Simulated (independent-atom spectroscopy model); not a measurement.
Calculated thin-foil intensities (RBEB ionisation, xraylib yields and rates) for an ideal detector. Only a fixed set of main lines is modelled (Kα, Kβ; from Sc Lℓ, Lη, Lα, Lβ1-4,6,15, Lγ1-3; from Gd Mα and Mβ, which are rough), and Siegbahn partners within 80 eV are merged at their weighted mean. Lines under 0.5 % are left out. Conditions: 200 keV beam, spectrum up to 20 keV.

Question: Which composition gives this spectrum?

| energy (keV) | relative intensity |
| --- | --- |
| 2.696 | 13.1 |
| 2.834 | 4.7 |
| 2.905 | 3.7 |
| 2.906 | 1.1 |
| 3.001 | 0.87 |
| 3.112 | 1.1 |
| 3.286 | 100.0 |
| 3.487 | 39.2 |
| 3.559 | 10.1 |
| 3.608 | 0.74 |
| 3.714 | 11.0 |
| 3.922 | 4.4 |
| 4.121 | 0.89 |
| 4.160 | 1.9 |
| 4.649 | 22.9 |
| 5.042 | 10.2 |
| 5.062 | 1.6 |
| 5.143 | 2.4 |
| 5.384 | 3.7 |
| 5.792 | 1.7 |
| 6.069 | 0.92 |

In this model the signal per atom, relative to the largest, is 1.00 for the peak at 2.696, 0.958 for the peak at 3.286, 0.877 for the peak at 4.649.

A. LaInRh
B. LaIn₂Rh
C. LaIn₅Rh
D. La₂In₈Rh

Answer: D. Assignments: 2.696 Rh Lα1,2, 2.834 Rh Lβ1, 2.905 In Lℓ, 2.906 Rh Lβ3,4, 3.001 Rh Lβ2,15, 3.112 In Lη, 3.286 In Lα1,2, 3.487 In Lβ1, 3.559 In Lβ3,4, 3.608 In Lβ6, 3.714 In Lβ2,15, 3.922 In Lγ1, 4.121 La Lℓ, 4.160 In Lγ2,3, 4.649 La Lα1,2, 5.042 La Lβ1, 5.062 La Lβ4, 5.143 La Lβ3, 5.384 La Lβ2,15, 5.792 La Lγ1, 6.069 La Lγ2,3. Intensity over signal per atom gives Rh 13.1/1.00 ≈ 13, In 100.0/0.958 ≈ 100, La 22.9/0.877 ≈ 26, in the ratio 1 : 8 : 2.
